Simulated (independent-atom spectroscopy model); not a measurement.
# Rb₅Re₃S₇: ion backscattering

Material: Rb₅Re₃S₇, density 4.637 g/cm³ (from a DFT-relaxed cell). Calculated for a thin film: kinematic factor at the mean atomic weight, Rutherford cross section in the laboratory frame with L'Ecuyer screening, area = atoms × cross section. Energy loss, isotope splitting and nuclear resonances are left out, resolution is ideal, and atoms about as light as the ion give no peak.

Conditions: 0.1 MeV ¹H ions, scattering angle 170°.

```
energy (keV)  assignment  relative intensity  kinematic factor  cross section (b/sr)
        88.3           S                12.3            0.8827                  32.9
        95.4          Rb                45.1            0.9543                   169
        97.9          Re               100.0            0.9788                   625
```

**Question.** How do the shares of the listed intensity compare with the atomic fractions?

**Answer.** Re: 63.5 % of the intensity, 20.0 % of the atoms; Rb: 28.7 % of the intensity, 33.3 % of the atoms; S: 7.8 % of the intensity, 46.7 % of the atoms. The Rutherford cross section grows roughly as Z².
